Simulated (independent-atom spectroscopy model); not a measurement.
X-ray reflectivity of TiO₂ / ZrO₂ / Si

Calculated: specular X-ray reflectivity by Parratt recursion with Névot-Croce roughness and Henke factors; no beam divergence or background; θ is the grazing angle of incidence, not 2θ. Photon energy 8047.8 eV; layers from the top.

```
layer  density (g/cm³)  thickness (nm)  roughness of its top (nm)
 TiO₂             4.07            44.7                       0.63
 ZrO₂             4.98            5.65                       0.86
   Si             2.33       substrate                       0.76
```

```tsv
θ (°)	log₁₀ R
0.07	-0.01
0.09	-0.01
0.11	-0.02
0.13	-0.02
0.15	-0.03
0.17	-0.03
0.19	-0.04
0.21	-0.05
0.23	-0.06
0.25	-0.08
0.27	-0.12
0.29	-0.34
0.31	-0.58
0.33	-1.18
0.35	-0.99
0.37	-1.14
0.39	-2.02
0.41	-1.32
0.43	-1.44
0.45	-2.44
0.47	-1.84
0.49	-1.64
0.51	-2.09
0.53	-2.81
0.55	-2.04
0.57	-2.01
0.59	-2.58
0.61	-2.93
0.63	-2.34
0.65	-2.36
0.67	-2.90
0.69	-3.12
0.71	-2.65
0.73	-2.68
0.75	-3.14
0.77	-3.30
0.79	-2.92
0.81	-2.96
0.83	-3.38
0.85	-3.48
```

The reflectivity stays below one half from 0.29° on. Away from its ends the grid shows 7 minima deeper than 0.02 in log₁₀ R, and log₁₀ R is -3.5 at 0.85°.
